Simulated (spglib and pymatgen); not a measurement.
LaI3: a form to analyse

Space group Cmcm (No. 63); a = 4.4552 Å, b = 14.6294 Å, c = 10.1612 Å, α = β = γ = 90.00°

```csv
atom,site,symmetry,x,y,z
La,4c,m2m,0.5000,0.2425,0.2500
I,8f,m..,0.0000,0.3518,0.0663
I,4c,m2m,0.0000,0.0858,0.2500
```

Compute the powder pattern for Ag Kα radiation (λ = 0.560885 Å).

Simulated powder pattern, Ag Kα, λ = 0.560885 Å (kinematic, ideal powder, no thermal factors, no anomalous dispersion; the 30 strongest lines at most, above 1 %, up to 2θ = 30°):

```tsv
2θ (°)	d (Å)	I/Imax (%)	hkl
4.39	7.315	44	(020)
8.80	3.657	9.5	(040)
9.35	3.441	14	(041)
9.78	3.289	41	(130)
9.85	3.265	53	(112)
10.28	3.129	100	(131)
10.47	3.074	69	(023)
10.84	2.968	21	(042)
11.66	2.761	18	(132)
12.14	2.652	52	(113)
12.68	2.540	9.5	(004)
13.55	2.378	18	(151)
13.65	2.360	18	(133)
14.46	2.228	31	(200)
14.62	2.204	11	(152)
14.66	2.198	34	(062)
16.26	1.983	9.1	(153)
17.05	1.892	14	(170)
17.89	1.804	33	(223)
18.11	1.782	11	(242)
18.35	1.759	9.3	(064)
18.67	1.729	26	(135)
19.06	1.694	12	(006)
20.65	1.565	26	(262)
20.67	1.563	15	(155)
22.99	1.407	11	(331)
23.24	1.392	28	(193)+(156)
23.44	1.381	9.0	(264)
24.01	1.348	12	(206)
27.97	1.160	9.4	(285)
```

Structure: Materials Project mp-27979, relaxed with DFT. By spglib and pymatgen, symprec 0.01 Å.
